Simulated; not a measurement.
A scan (energy against volume; even scaling of the relaxed cell, symmetry kept) gave these values. Level of theory: r2SCAN (plane waves to 500 eV, PAW, scalar-relativistic).

The bulk modulus at fixed cell shape B₀ (third-order Birch-Murnaghan fit) is 158 GPa. The pressure derivative B₀′ (fit) is 5.5 and the equilibrium volume of the fit is 14.53 Å³/atom.

### Question
Of these crystals, all scanned alike, which one is it?
A) Ti₃Al (D019 type, space group P6_3/mmc)
B) ZrB₂ (AlB2 type, space group P6/mmm)
C) ZnSiP₂ (chalcopyrite)
D) CuAu (CuAu type, space group P4/mmm)

### Answer
D, CuAu (CuAu type, space group P4/mmm). The others have, for the bulk modulus at fixed cell shape: ZrB2 243 GPa, ZnSiP2 93.6 GPa, Ti3Al 121 GPa

All were relaxed with their symmetry unable to fall. CuAu is run without spin polarisation. Relaxed ZnSiP2 has the space group of a phase filed in the COD or a table of measured cells, and wasn't matched to it further. Spin-orbit coupling is left out. Ti3Al is run without spin polarisation. ZrB2 is run without spin polarisation. With the shape held, the modulus is that of even scaling; a crystal free to change shape is softer.

(A scan under strain: stresses follow from slopes of the energy per volume, elastic moduli from its curvatures.)
